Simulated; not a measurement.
The cell is the one relaxed in the Materials Project (mp-62), not relaxed further here; entries there can be hypothetical.

Input and log of a run on Pa: DFT, LDA, PAW with the program's default frozen-core files, scalar-relativistic.

```yaml
crystal:
  lattice:
    - [-1.9647934395, 1.9647934395, 1.5840513215]
    - [1.9647934395, -1.9647934395, 1.5840513215]
    - [1.9647934395, 1.9647934395, -1.5840513215]
  atoms:
    - { symbol: Pa, position: [0.0, 0.0, 0.0] }
kpoints:
  mp_grid: { grid: [13, 13, 13] }
  band_path:
    path:
      - [0.0, 0.0, 0.0]
      - [0.0, 0.0, 0.5]
      - [-0.5, 0.5, 0.5]
      - [0.0, 0.0, 0.0]
      - [0.4124967601, 0.4124967601, -0.4124967601]
      - [-0.4124967601, 0.5875032399, 0.4124967601]
      - [-0.5, 0.5, 0.5]
      - [0.0, 0.0, 0.5]
      - [0.25, 0.25, 0.25]
    npoints: 8
scf:
  occupations: { method: fermi_dirac, width: 0.05 }
hamiltonian:
  xc: lda
  pseudopotentials: { kind: paw }
output:
  forces: true
  stress: true
  eigenvalues: true
  efg: { contact_densities: true }
  populations: true
  bader: true
  dos: { projected: true, de: 0.2, e_range: [-14, 8] }
```

Output:

```
Pa: projections on atomic orbitals take those of the free atom [Xe 4f14 5d10] 5f2 6s2 6p6 6d1 7s2, of charge +0.00 (hamiltonian.pseudopotentials.projection_atoms); the dataset's partial waves leave at most 6.5e-5 of an orbital's norm unspanned inside its sphere
band count auto-derived: 16 (N_el = 13.0; filled up to band 7; 11 by the electrons, moments and atoms)
Pa: output.efg is read without spin–orbit coupling, which moves field gradients at and beside such atoms by some per cent and up to a factor of two; PAW files take it under magnetization.noncollinear and magnetization.spin_orbit
Engine: dft
Pseudopotentials: kind: paw
Pseudopotential: Pa, paw, valence charge 13, recommended cutoff 420 eV (normal)
Functional definition: SPW92
  exchange = slater_x
  correlation = pw_c
Crystal: 1 atoms, lattice volume = 24.460 Å³
Basis set: ecut = 420 eV, 497 PW (Γ)
Bands: 16, of which v1, the nominal top of the filled ones, is band 7 counted from 1 (6 counted from 0)
Symmetry: 16 space group operations
Space group: I4/mmm (ITA 139), of the structure as read, at distance tolerance 2.9e-5 Å
k-points: 196 of 2197
Non-local potential: Pa, projectors of the file, l = 0: 3, l = 1: 2, l = 2: 2, l = 3: 3
PAW form: soft (Blöchl's): semilocal exchange-correlation on the pseudo side does not see the compensation charge
PAW frozen core: Pa, regenerated for the run's functional, and the local potential with it (the file was generated under x = pbe(κ = 0.804, μ = 0.2195149727645171), c = pbe(β = 0.06672455060314922))
PAW one-centre angular grid: Pa, 590 points (default); XC on 64 Gauss nodes
Initial density: superposition of atomic densities (neutral atoms: chi_scale 0, normalization atom), corrected by the library's trained network
Initial wavefunctions: pseudopotential atomic-orbital guess
Functional: x = slater, c = lda
SCF iter   1: F=—  HF=-13278.835762 eV  |F-HF|=—  |Δ(HF+E_count)|=         —  Δρ=1.11e-2  dr2=9.93e-3  ethr=1.77e-3  ⟨swp⟩=5.9  Hψ=17907  notcnv=0  defer=20
preconditioner: auto → none  [metal: Δε(μ)=0.002 eV  Ē_g=13.524 eV  σ=0.050 eV  W_gap=0.01  n_scr=4 (ndim 8)  ℏωp=24.9 eV  f_vac=0.000  D(μ)=2.82/eV (n_scr^D=46)  sad-step TF]
SCF iter   2: F=—  HF=-13278.835556 eV  |F-HF|=—  |Δ(HF+E_count)|=   2.06e-4  Δρ=6.19e-3  dr2=3.12e-3  ethr=7.64e-5  ⟨swp⟩=1.5  Hψ=4872  notcnv=0  defer=30
SCF iter   3: F=—  HF=-13278.835630 eV  |F-HF|=—  |Δ(HF+E_count)|=   7.38e-5  Δρ=5.56e-4  dr2=6.28e-5  ethr=2.40e-5  ⟨swp⟩=2.2  Hψ=3717  notcnv=0  defer=30
SCF iter   4: F=—  HF=-13278.835614 eV  |F-HF|=—  |Δ(HF+E_count)|=   1.57e-5  Δρ=1.61e-4  dr2=5.36e-6  ethr=4.83e-7  ⟨swp⟩=2.6  Hψ=4048  notcnv=0  defer=30
iter 5 did not close the SCF: its close was put off for the readings that it lacked (scf_convergence_deferred on its scf_iter line)
SCF iter   5: F=-13278.835613 eV  HF=-13278.835613 eV  |F-HF|=3.78e-8  |Δ(HF+E_count)|=   1.35e-6  Δρ=2.06e-5  dr2=7.57e-8  ethr=4.12e-8  ⟨swp⟩=2.2  Hψ=3796  notcnv=0  defer=30
SCF iter   6: F=-13278.835613 eV  HF=-13278.835613 eV  |F-HF|=1.82e-12  |Δ(HF+E_count)|=   7.90e-9  Δρ=1.51e-6  dr2=2.90e-10  ethr=5.82e-10  ⟨swp⟩=6.0  Hψ=12375  notcnv=0
SCF 1 converged in 6 iterations: F = -13278.835613 eV  dr2 = 2.90e-10
  greatest PAW one-centre occupation: 0.986 electrons in one spin orbital (limit 2), on the Pa atom at site 0 (counted from 0), in its partial waves of l = 0
NSCF: frozen V_eff on 65 k-points
SCF converged after 6 iterations
Free energy (F): -13278.835613 eV
Harris-Foulkes:  -13278.835613 eV  (|F-HF|=1.82e-12)
Internal energy: -13278.813280 eV  (E = F + TS)
E sigma→0 (E₀):  -13278.824447 eV
Entropy (-TS):   -0.022333 eV (-22.333 meV/atom)
Fermi energy:    20.214694 eV
--- Per-component energies (eV) ---
  E_band       = 64.035080
  E_kinetic    = 252.447243
  E_local      = -281.400705  (includes V_loc(G=0)·N_el)
  E_nonlocal   = 194.706624
  E_hartree    = 92.139023
  E_xc         = -235.691884
  E_vxc        = -181.227243  (∫ρ·V_xc dr)
  E_paw        = -12092.993312  (= ΣΔE_a)
  E_vpaw       = -104.768589  (= ΣTr[D̂ρ^β])
  E_aug_tail   = 0.000004  (compensation charges beyond the density's cutoff)
  E_ewald      = -1208.292470
  E_core_change = 0.272197  (= ΣΔE_core)
  E_smearing   = -0.022333  (= −TS)
  E_closure    = 0.000000  (closes the sum)
  Σ components = -13278.835613   (vs F -13278.835613, Δ=0.00e0)
--- Forces (eV/Å), atoms counted from 1 ---
  atom   1  Pa    -0.00000000     0.00000000    -0.00000000
  max |Σ_I F_I| component: 7.89e-31 eV/Å
--- Stress (GPa, compression-positive) ---
       -6.436777       0.000000       0.000000
        0.000000      -6.436777       0.000000
       -0.000000       0.000000      -5.685153
  P = ⅓ Tr σ = -6.1862 GPa (-61.862 kbar)
--- PAW observables at the nuclei: V_zz in 10²¹ V/m², potentials from the cell's mean, atoms counted from 1 ---
  atom   1  Pa V_zz =   +22.672833   η = 0.0000   by run symmetry: allowed
            electrostatic potential = -20824.394627 V   contact ρ = 33604967.025078 e/Å³
--- Band table (eV; the first three rows and the last of 196) ---
  k-point 0: bands = ["-21.7943", "3.7142", "3.7142", "4.3009", "15.6411", "19.8469", "19.8469", "19.9105", "20.9013", "22.0803", "22.0803", "22.7719", "23.1214", "23.1497", "23.7195", "23.7195"]
  k-point 1: bands = ["-21.7709", "3.4131", "3.7298", "4.2503", "15.9863", "19.6104", "19.8364", "20.2483", "20.9257", "22.0669", "22.0757", "22.6437", "22.8295", "23.1307", "23.6451", "24.4807"]
  k-point 2: bands = ["-21.7055", "2.6592", "3.7732", "4.1125", "16.7305", "19.5662", "19.8083", "20.6580", "20.9987", "22.0773", "22.1514", "22.1701", "22.9359", "23.1286", "23.4388", "25.7444"]
  k-point 195: bands = ["-21.0050", "0.7840", "0.8076", "2.6349", "16.2432", "16.9661", "20.7788", "21.3495", "21.3681", "21.6992", "22.4772", "22.5168", "22.6622", "30.2636", "30.4658", "30.5284"]
--- Löwdin populations: 1 site ---
  site symbol       q [e]
     0     Pa     12.9770
  spilling = 0.001772 (of n_electrons = 13.000000)
--- Bader charges: 1 site ---
  site symbol  charge [e]  shift [e]
     0     Pa      0.0000     0.0000
  estimated error of the sums over rays = 1.1e-6 e
```

Semilocal functionals without a Hubbard term describe localised f shells poorly; where the shell is localised, the real material differs.

A run of the calculation behind this took 12 s (wall time) on one thread (processor not recorded). The program was a development build.
